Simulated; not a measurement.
Each is relaxed and computed with an electronic-structure code at the PBE level (PAW). Which is the only metal?
A) BP, zinc blende
B) NbN, I4_1md (Nb on 4a, N on 4a)
C) NbP, P6/mmm (Nb on 3f, P on 1a, P on 2d)
D) AlP, P6_422 (Al on 3c, P on 3d)

C, NbP, P6/mmm (Nb on 3f, P on 1a, P on 2d). NbP: metal; BP: gap 1.25 eV (indirect); AlP: gap 0.95 eV (indirect); NbN: gap 0.32 eV (indirect). Constructed cells (a structure type filled with these elements, in neither database checked): NbP, P6/mmm (Nb on 3f, P on 1a, P on 2d); NbN, I4_1md (Nb on 4a, N on 4a). Typed or built starts, not in the databases checked: AlP, P6_422 (Al on 3c, P on 3d). Not the usual ambient phase: NbP, P6/mmm (Nb on 3f, P on 1a, P on 2d); AlP, P6_422 (Al on 3c, P on 3d); NbN, I4_1md (Nb on 4a, N on 4a). All cells were relaxed under the symmetry of their starts (and spin orders); stability against distortions was not tested throughout. Rows with no word on spin ran without spin polarisation. Spin–orbit coupling is left out wherever it is not named.

Potentials: the later of the program's two PAW sets.
